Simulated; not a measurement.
## BaBr: competing structures

Method: DFT PBE, scalar-relativistic, plane waves, PAW. All cells share a 420 eV cutoff and Γ-centred k meshes spaced at most about 0.3 Å⁻¹ (about 0.25 or finer for metals, 2π included). No spin polarisation.

Formation energies are uncorrected and refer to the elements' standard structures at the same level. The references include crystalline Br.

Temperature and zero-point effects are left out. The comparison covers the computed candidates alone. The k mesh leaves some 4 meV/atom of noise in the energy of each metallic cell. In P-6m2, Pmmm, F-43m, Pm-3m an odd number of electrons in the primitive cell allows no gap without spin; a larger cell or a magnetic state could open one. A magnetic state wasn't ruled out in cells without spin, among them P6_3/mmc, P-6m2, Pmmm, F-43m, Pm-3m. The reference form of Br is held partly by dispersion forces, which this level lacks.

Invented guesses were relaxed alike, and ends that match in structure were merged. ΔE counts from the first row. Coordination counts Br atoms around Ba (those within 1.25 times the shortest such distance or 1.15 times the sum of covalent radii, 1.27 where that leaves under three). The ends were matched against large subsets of the Crystallography Open Database and the Materials Project, so a missing match doesn't prove that a structure is unreported.

```
#          reached from               type and space group  atoms  Å³/atom  coordination  ΔE (meV/atom)  gap on mesh (eV)  in databases
1  NiBi type (P6_3/mmc)                 P6_3/mmc (No. 194)      4     37.1          Ba 6              0              0.00      no match
2           random cell  tungsten carbide, P-6m2 (No. 187)      2     38.2          Ba 6             16              0.00      no match
3           random cell                      Pmmm (No. 47)      2     48.7          Ba 4             93              0.00      no match
4     AlSb type (F-43m)       zinc blende, F-43m (No. 216)      2     53.4          Ba 4            125              0.00      no match
5     GdIn type (Pm-3m)  caesium chloride, Pm-3m (No. 221)      2     33.4          Ba 8            134              0.00      no match
```

The lowest: Space group P6_3/mmc (No. 194), hexagonal, a = 4.246 Å, c = 9.512 Å. Around Ba lie 6 Br at 3.42 Å; Br is surrounded by 6 Ba at 3.42 Å and 6 Br at 4.25 Å. Its energy over the elements is −1.54 eV/atom. Whether it is stable depends on the other phases of the system, which aren't compared here. An observed structure of this formula, if there is one, may be missing.

Space group P6_3/mmc (No. 194). a = 4.246 Å, b = 4.246 Å, c = 9.512 Å, α = 90.00°, β = 90.00°, γ = 120.00°
| atom | site | symmetry | x | y | z |
| --- | --- | --- | --- | --- | --- |
| Ba | 2a | -3m. | 0.0000 | 0.0000 | 0.5000 |
| Br | 2c | -6m2 | 0.3333 | 0.6667 | 0.2500 |

The second: Space group P-6m2 (No. 187), hexagonal, a = 4.296 Å, c = 4.780 Å. Around Ba lie 6 Br at 3.44 Å; around Br lie 6 Ba at 3.44 Å. Counting Br atoms around Ba, the first and the second both have Ba 6. Cells relaxed within their symmetry can be saddle points. Some types were kept out of the candidates beforehand, so the set may lack a known form.
